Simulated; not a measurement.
Each is relaxed and computed with PBE (plane waves, PAW). Which is the only one with a gap?
A. InAs, CsCl type
B. NbAs, CsCl type
C. Te3As2, La2O3 or Ni2Al3 type
D. TaAs, CsCl type

C, Te3As2, La2O3 or Ni2Al3 type. Te3As2: gap 0.31 eV (indirect); InAs: metal; TaAs: metal; NbAs: metal. Constructed cells (a structure type filled with these elements, in neither database checked): Te3As2, La2O3 or Ni2Al3 type; InAs, CsCl type; TaAs, CsCl type; NbAs, CsCl type. Not the usual ambient phase: Te3As2, La2O3 or Ni2Al3 type (As2Te3 is monoclinic at ambient conditions); InAs, CsCl type; TaAs, CsCl type; NbAs, CsCl type (both are body-centred tetragonal at ambient conditions). All cells were relaxed under the symmetry of their starts (and spin orders); stability against distortions was not tested throughout. Rows with no word on spin ran without spin polarisation. Scalar-relativistic: spin–orbit coupling is off unless named, which matters more the heavier the elements.

Potentials: the later of the program's two PAW sets.
